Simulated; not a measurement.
Ti2Cu (MoSi2 or CaC2 type, space group No. 139), the unnamed program at the LDA level (PAW), all energies at zero smearing, with the estimated change up to a 700 eV cutoff added, with one set of potentials and settings (totals compare only within such a set). Cell of 3 atoms (2 Ti, 1 Cu): -11456.706 eV.

```json
[
 {"element": "Ti", "reference phase": "P6/mmm, 3 atoms in the cell", "E (eV/atom)": "-2450.3259"},
 {"element": "Cu", "reference phase": "Fm-3m, 1 atoms in the cell", "E (eV/atom)": "-6555.7242"}
]
```

Formation energy per atom, worked out: (-11456.706 − 2×(-2450.3259) − 1×(-6555.7242))/3 = -0.110 eV/atom (-11 kJ per mol of atoms), at 0 K, without zero-point energy or fitted corrections.

Space group I4/mmm (MoSi2 or CaC2 type). The first step of the workflow began from a Materials Project structure, measured or hypothetical; the Crystallography Open Database copy checked does not list it. Its standing as an ambient phase is unchecked. The LDA relaxation kept the symmetry of its start; whether a distortion lowers the energy is not shown. The run is not spin-polarised. The references are the lowest solids computed at this level, not always the standard phases.

Potentials: the later of the program's two PAW sets.
